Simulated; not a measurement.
# Ca7Y and its competing phases

Computed with an electronic-structure code, DFT PBE, scalar-relativistic, plane waves, PAW. All cells share a 420 eV cutoff and Γ-centred k meshes spaced at most about 0.3 Å⁻¹ (about 0.25 or finer for metals, 2π included). No spin polarisation.

The zero of energy is the elements' standard structures at the same level; no fitted shifts are applied.

All energies are static (0 K, no zero-point motion).

The competitors are the elements and 2 reference phases of this chemical system (from databases or known types: Ca3Y, CaY), relaxed at the same level; other known phases may be missing.

The candidate was reached from: a relaxed cell, shaken at random and relaxed again.

```cif
data_structure
_symmetry_space_group_name_H-M 'P 1'
_symmetry_Int_Tables_number 1
_cell_length_a 6.8630
_cell_length_b 6.8630
_cell_length_c 6.9202
_cell_angle_alpha 90.000
_cell_angle_beta 90.000
_cell_angle_gamma 90.000
_cell_volume 325.95
loop_
_atom_site_label
_atom_site_type_symbol
_atom_site_fract_x
_atom_site_fract_y
_atom_site_fract_z
_atom_site_occupancy
Ca1 Ca 0.00000 0.25172 0.24200 1
Ca2 Ca 0.50000 0.00000 0.25061 1
Ca3 Ca 0.74828 0.00000 0.75800 1
Ca4 Ca 0.00000 0.74828 0.24200 1
Ca5 Ca 0.00000 0.50000 0.74939 1
Ca6 Ca 0.50000 0.50000 0.50000 1
Ca7 Ca 0.25172 0.00000 0.75800 1
Y1 Y 0.50000 0.50000 0.00000 1
```

**Question.** Into what would it decompose?

**Answer.** Its formation energy is 0.100 eV/atom. The lowest competing mixture at this composition is this:

```
phase  space group   source  share of atoms  ΔE_f (eV/atom)
   Ca            -  element          0.8750           0.000
    Y            -  element          0.1250           0.000
```

The mixture lies at 0.000 eV/atom, and the candidate lies 100 meV/atom above it. The candidate matches no cell in the subsets of the Crystallography Open Database and the Materials Project at hand. It is metastable at best. Whether it is a true minimum wasn't tested by phonons.
